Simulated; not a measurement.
GaN:
```xyz
2
Lattice="0.0000 2.1341 2.1341 2.1341 0.0000 2.1341 2.1341 2.1341 0.0000" Properties=species:S:1:pos:R:3 pbc="T T T"
Ga     0.0000     0.0000     0.0000
N      2.1341     2.1341     2.1341
```

Relaxed with PBE. 

HSE06 on this cell (PAW) gives a gap of 1.63 eV. What does PBE give?

0.41 eV.

Cost on shared cores: the PBE run (SCF on a 11×11×11 mesh, then bands and DOS) about 5 core-seconds (a rough figure), the HSE06 run (SCF on 8×8×8, then a few points) around 50 core-seconds (rough); the tasks are unlike.

Space group Fm-3m (rock salt). This is a known high-pressure phase of the composition, computed here at zero pressure and temperature. Symmetry was held in the PBE relaxation; phonons on a q-mesh show no instability. Spin–orbit coupling is left out wherever it is not named.

Potentials: the later of the program's two PAW sets.

The program is a plane-wave DFT code.
